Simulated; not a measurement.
Simulated. Plane-wave DFT: an element X is put into a periodic supercell of the crystal below and the atoms relax. X is one of the candidates, and is told by the neutral defect's formation energy over the elements (uncorrected), its moments where the run had spin, and its relaxed neighbours, eight at most.

```
cell
1.0
    -2.1503    2.1503    7.5790
     2.1503   -2.1503    7.5790
     2.1503    2.1503   -7.5790
Ge La Pt
2 2 2
Direct
  0.6694 0.1694 0.5000
  0.9194 0.9194 0.0000
  0.2494 0.7494 0.5000
  0.4994 0.4994 0.0000
  0.8352 0.3352 0.5000
  0.0852 0.0852 0.0000
```

- host atoms in supercell: 30
- functional: PBE
- wave cutoff: 420 eV
- k mesh: 3, 3, 3
- k shift: 0, 0, 0 mesh steps
- gaussian smearing: 0.05 eV
- start displacement: 0.03 angstrom
- electrons started on: no chosen atoms
- candidate elements: F, Sc, Ti, Mn, Nb, Hf
- found formation energy: 3.348 eV
- found largest move from host sites: 0.357 angstrom

| supercell vector | supercell times a (host cell vectors) | supercell times b (host cell vectors) | supercell times c (host cell vectors) |
| --- | --- | --- | --- |
| A | -2 | -1 | -3 |
| B | -1 | 2 | 1 |
| C | 2 | 0 | 1 |

```
change element  change kind  change place a (host cell vectors)  change place b (host cell vectors)  change place c (host cell vectors)
             X        on La                             -1.7506                              0.7494                                -1.5
```

| found neighbour element | found neighbour distance (angstrom) |
| --- | --- |
| Ge | 2.879 |
| Ge | 2.882 |
| Ge | 2.901 |
| Ge | 2.921 |
| Pt | 3.102 |
| Pt | 3.108 |
| Pt | 3.219 |
| Pt | 3.253 |

Problem. Which element is X?

Solution. Nb.

Caveats: one random start near the defect, so other minima are possible; the supercell is small.

Wall time of the runs: PBE single point (30 atoms), 18 s; PBE cell relaxation (6 atoms), 24 s; PBE relaxation (30 atoms), 4.4 min. They ran on 8 threads of Intel Xeon 6975P-C (Granite Rapids). Launch command: `dft run input.yaml --threads 8 --pin off --max-ram 14336MiB --backend cpu --events-out ev --progress --plain --runs-dir out`. Each time covers all that its run computed. The machines were shared with other jobs. The program was a development build.
